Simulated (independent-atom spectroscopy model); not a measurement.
## X-ray reflectivity of CdTe / Al₂O₃

Calculated: specular X-ray reflectivity by Parratt recursion with Névot-Croce roughness and Henke factors; no beam divergence or background; θ is the grazing angle of incidence, not 2θ. Photon energy 8047.8 eV; layers from the top.

```
layer  density (g/cm³)  thickness (nm)  roughness of its top (nm)
 CdTe             5.33            4.84                       0.24
Al₂O₃             3.95       substrate                       0.55
```

(θ (°), log₁₀ R): (0.100, -0.03), (0.150, -0.05), (0.200, -0.07), (0.250, -0.11), (0.300, -0.62), (0.350, -1.11), (0.400, -1.38), (0.450, -1.60), (0.500, -1.79), (0.550, -1.97), (0.600, -2.14), (0.650, -2.30), (0.700, -2.47), (0.750, -2.63), (0.800, -2.80), (0.850, -2.96), (0.900, -3.11), (0.950, -3.25), (1.000, -3.37), (1.050, -3.47), (1.100, -3.55), (1.150, -3.61), (1.200, -3.66), (1.250, -3.70), (1.300, -3.74), (1.350, -3.79), (1.400, -3.85), (1.450, -3.91), (1.500, -3.98), (1.550, -4.05), (1.600, -4.13), (1.650, -4.21), (1.700, -4.30), (1.750, -4.38), (1.800, -4.46), (1.850, -4.53), (1.900, -4.60), (1.950, -4.65), (2.000, -4.70), (2.050, -4.74)

The reflectivity stays below one half from 0.3° on. Away from its ends the grid shows no minima deeper than 0.02 in log₁₀ R, and log₁₀ R is -4.7 at 2.05°.
